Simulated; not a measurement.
Ho₂CF₂:
```
Ho2CF2
1.0
    3.63697     0.00000     0.00000
   -1.81849     3.14971     0.00000
    0.00000     0.00000     6.34187
Ho C F
2 1 2
Cartesian
  0.00000   2.09981   1.35013
  1.81849   1.04990   4.99173
  0.00000   0.00000   0.00000
  1.81849   1.04990   2.44328
  0.00000   2.09981   3.89859
```
The run started spin-polarised and ended ferromagnetic.

This is the r²SCAN-relaxed structure. Cartesian axes are those of the cell as given.

Question: All from r²SCAN (plane waves, PAW), unless another level is named. Give the band gap.

Answer: 1.27 eV (indirect).

Question: Predict the smallest direct gap on the standard path.

Answer: 1.36 eV.

Question: Give the valence-band maximum.

Answer: off the standard path, at k = (-0.031, 0.031, 0.344).

Question: Next, the conduction-band minimum?

Answer: at K (2 equivalent valleys).

Space group P-3m1. The workflow started from a Materials Project entry (that database holds measured and hypothetical structures alike); the Crystallography Open Database copy checked does not list it. Its standing as an ambient phase is unchecked. Symmetry was held in the r²SCAN relaxation; its stability against distortions is not shown here. The final state is ferromagnetic, the only order run, not a proven ground state. The 4f shell is in the valence, and the state reached may lie above the lowest one. Other orbital occupations within this spin state were not tried. No Hubbard U is applied. Spin–orbit coupling is left out wherever it is not named.

Potentials: the later of the program's two PAW sets.
